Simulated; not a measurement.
Task: Monolayer HfAs₄Ge₂ (MA2Z4 (octahedral core, outer Z over the far inner Z)-type, P-3m1 in the vacuum cell, 7 atoms) is relaxed with the unnamed program at the PBE level (PAW). What in-plane lattice and thickness result?

Result: a = 3.870 Å; 10.08 Å between the outermost nuclei.

Electronic character: metallic. Work function: 4.52 eV. Gap with spin–orbit coupling: none.

The layer was typed in or built on a layer type; whether it exists free-standing was not checked. Symmetry was held in the PBE relaxation; whether a distortion lowers the energy is not shown. The run is not spin-polarised. Spin–orbit coupling is left out wherever it is not named.

Potentials: the later of the program's two PAW sets.
